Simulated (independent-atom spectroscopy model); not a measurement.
Angle-resolved photoemission from 0.67 nm BN on InP

Calculated: angle-resolved photoelectron peak ratio of a uniform film on a substrate, with effective attenuation lengths from TPP-2M inelastic mean free paths (nominal band gaps) corrected for elastic scattering by the single-scattering albedo, Dirac-Hartree-Slater cross sections, magic-angle geometry in the dipole approximation. Angles are from the surface normal. Film BN (1.95 g/cm³) on InP (4.81 g/cm³), photon energy 1486.7 eV, peaks N 1s (film) and In 3d5/2 (substrate).

Attenuation lengths: 2.88 nm for the film peak in the film, 2.78 nm for the substrate peak in the film and 1.98 nm in the substrate.

The ratio is R = R∞·[1 − exp(−d/(L_f cos θ))]/exp(−d/(L_s cos θ)), with L_f and L_s the first two lengths and R∞ = 0.4752 the ratio of the bulk signals, which holds the third.

```csv
emission angle (°),film/substrate ratio
0,0.126
10,0.128
20,0.135
30,0.148
40,0.171
45,0.187
50,0.210
55,0.241
```
